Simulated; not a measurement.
**Property card for InP**

InP:
```cif
data_InP
_chemical_formula_sum 'In1 P1'
_space_group_name_H-M_alt 'Pm-3m'
_space_group_IT_number 221
_space_group_name_Hall '-P 4 2 3'
_cell_length_a 3.42421
_cell_length_b 3.42421
_cell_length_c 3.42421
_cell_angle_alpha 90.000
_cell_angle_beta 90.000
_cell_angle_gamma 90.000
loop_
_atom_site_label
_atom_site_type_symbol
_atom_site_symmetry_multiplicity
_atom_site_Wyckoff_symbol
_atom_site_fract_x
_atom_site_fract_y
_atom_site_fract_z
_atom_site_occupancy
In1 In 1 a 0.00000 0.00000 0.00000 1
P1 P 1 b 0.50000 0.50000 0.50000 1
```

Space group Pm-3m (No. 221), CsCl type; conventional cell a = b = c = 3.424 Å, α = β = γ = 90.00°.

Method: plane-wave PAW r²SCAN. Structure relaxed to zero pressure with the same functional. Other levels are named where they apply.

### Cell and energy

```yaml
volume_per_atom: 20.07 Å³
density: 6.03 g/cm³
Formation energy from the elements (no fitted shifts): 0.38 eV/atom
```

### Electronic structure

```yaml
electronic_character: metallic (no gap)
Density of states at the Fermi level: 0.56 states/eV per atom (mean over ±0.08 eV)
```

### Mechanics

```yaml
Bulk modulus (Birch–Murnaghan fit): 70.5 GPa
Pressure derivative B′: 4.8
Elastic constants (relaxed ions, GPa): C11 = 77.8, C12 = 66.9, C44 = 3.3
mechanical_stability: stable (all eigenvalues of C positive)
hill_bulk_and_shear_moduli: 70.6 and 4.0 GPa
Young's modulus: 11.8 GPa
Poisson's ratio: 0.47
debye_temperature_from_the_elastic_constants: 102 K
```

The cell is a constructed one: a structure type filled with these elements; neither database checked (COD, Materials Project) lists it. It is not the phase usual at ambient conditions (space group No. 216). Symmetry was held in the r²SCAN relaxation; whether a distortion lowers the energy is not shown. As this level gives no gap, shear constants depend on the k-mesh and smearing (Fermi–Dirac, 0.1 eV here). The references are the lowest solids computed at this level, not always the standard phases. Spin–orbit coupling is left out wherever it is not named.

Potentials: the later of the program's two PAW sets.
